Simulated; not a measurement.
A starting guess for Ta₄C₃:

```
CELL_PARAMETERS angstrom
      1.55500     0.89778    10.00000
     -1.55500     0.89778    10.00000
      0.00000    -1.79556    10.00000
ATOMIC_POSITIONS crystal
  Ta 0.70833 0.70833 0.70833
  C  0.41667 0.41667 0.41667
  Ta 0.12500 0.12500 0.12500
  Ta 0.87500 0.87500 0.87500
  C  0.58333 0.58333 0.58333
  Ta 0.29167 0.29167 0.29167
  C  0.00000 0.00000 0.00000
```

Question: What pressure and largest force component does plane-wave PAW PBEsol find here?

Answer: 4.5 GPa and 1.16 eV/Å.

Question: Cell and atoms are relaxed under the start's symmetry. What changes?

Answer: The volume grows by 1.1 % and the energy changes by -25 meV/atom; space group R-3m. Structure at the end of this first relaxation, on a coarse k-mesh:
```
CELL_PARAMETERS angstrom
      1.55880     0.89998    10.06013
     -1.55880     0.89998    10.06013
      0.00000    -1.79995    10.06013
ATOMIC_POSITIONS crystal
  Ta 0.71040 0.71040 0.71040
  C  0.41962 0.41962 0.41962
  Ta 0.12586 0.12586 0.12586
  Ta 0.87414 0.87414 0.87414
  C  0.58038 0.58038 0.58038
  Ta 0.28960 0.28960 0.28960
  C  0.00000 0.00000 0.00000
```

The start of the workflow was typed in or built on a structure type; neither database checked (COD, Materials Project) lists it. Whether it is the stable phase at ambient conditions was not checked. The cell was relaxed with PBEsol under the symmetry of its start; whether a distortion lowers the energy is not shown. The run is not spin-polarised. Spin–orbit coupling is left out wherever it is not named.

Potentials: the earlier of the program's two PAW sets. The files were generated under PBE; for other functionals the program regenerates the frozen cores, and for LDA and PBEsol the local potential too.
